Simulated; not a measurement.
## Ga3Sb: balancing the decomposition

Computed with an electronic-structure code, DFT PBE, scalar-relativistic, plane waves, PAW. Settings: cutoff 420 eV, Γ-centred meshes spaced at most about 0.3 Å⁻¹, and about 0.25 Å⁻¹ or finer for metals (2π included), Gaussian smearing. No spin polarisation.

Energies over the elements count from the elements' standard structures at the same level, with no fitted energy shifts.

These are static total energies at zero pressure. These runs have no spin–orbit coupling, which can matter for Sb.

A trial structure of Ga3Sb (reached from: random cell; relaxed: space group Pmmm (No. 47), a = 2.936 Å, b = 3.998 Å, c = 9.192 Å) has a formation energy of 0.220 eV/atom. It holds Sb–Sb chains (shortest 2.94 Å). At its composition the lowest mixture among the elements and 3 reference phases computed alike (others may be missing) consists of these:

```
       phase   source  ΔE_f (eV/atom)
  Ga (solid)  element          -0.001
GaSb (F-43m)      COD          -0.166
```

The lowest database cell of Ga (-0.001) lies slightly below the reference, hence the non-zero entry.

Problem. Write the balanced decomposition and find its energy per atom, per formula unit and per mole of formula units.

Solution. Balancing Ga and Sb gives Ga3Sb → 2 Ga + GaSb. The left side holds 4 atoms, and the products take 2/4 (Ga) and 2/4 (GaSb) of them. The mixture therefore lies at 2/4 × (-0.001) + 2/4 × (-0.166) = -0.084 eV/atom. The reaction energy is -0.084 − (0.220) = -0.304 eV/atom. Times 4 atoms that is -1.216 eV per Ga3Sb, and times 96.485 it is -117 kJ per mole of Ga3Sb. Decomposition is downhill, so the trial structure is unstable against this mixture.
